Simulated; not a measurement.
**CaMg₃: distorted cells**

Theory: DFT PBE, scalar-relativistic, plane waves, PAW.

Cutoff 420 eV; k points 15×15×4 on the computed 4-atom cell (Γ-centred); Gaussian smearing, width 0.10 eV; no spin polarisation.

Reference cell:

```
Ca Mg
1.0
     3.40907    0.00000    0.00000
    -1.70454    2.95234    0.00000
     0.00000    0.00000   10.88067
Ca Mg
1 3
Direct
  0.00000 0.00000 0.50000
  0.00000 0.00000 0.00000
  0.66667 0.33333 0.76455
  0.66667 0.33333 0.23545
```

Each variant moves atoms of this cell by the vectors given, if any (Å), and then applies a symmetric strain (tensor components, Cartesian axes). The reference cell isn't relaxed at this level. Energies are per atom at zero smearing, counted from the lowest variant. Pressure is positive in compression.

1. strain (xx yy zz yz xz xy, %) 4.53 4.53 3.03 0.00 0.00 0.00; moves: Mg3 (0.000, 0.000, 0.141); Mg4 (0.000, 0.000, -0.141)
2. strain (xx yy zz yz xz xy, %) 1.97 1.97 -1.03 0.00 0.00 0.00; moves: Mg3 (0.000, 0.000, 0.042); Mg4 (0.000, 0.000, -0.042)
3. strain (xx yy zz yz xz xy, %) -0.36 -0.36 -9.36 0.00 0.00 0.00; moves: Mg3 (0.000, 0.000, -0.212); Mg4 (0.000, 0.000, 0.212)

```
result  ΔE (meV/atom) P (GPa) largest force (eV/Å)
     A            0.0    -0.38                  0.08
     B           32.6    -2.15                  0.23
     C           99.0     5.13                  0.94
```

Task: Which variant gave which result?

Result: A is 2, B is 1, C is 3. The pressure falls as the cell grows: from the smallest volume to the largest the variants are 3, 2, 1.

Run times: 3 timed runs behind this (PBE single point; inputs of 4 atoms) took 22 to 29 s of wall time each, on one thread (processor not recorded). Launch command: `dft run input.yaml --threads 1 --pin off --max-ram 1331MiB --backend cpu --events-out ev --progress --plain --runs-dir out`. The program was a development build.
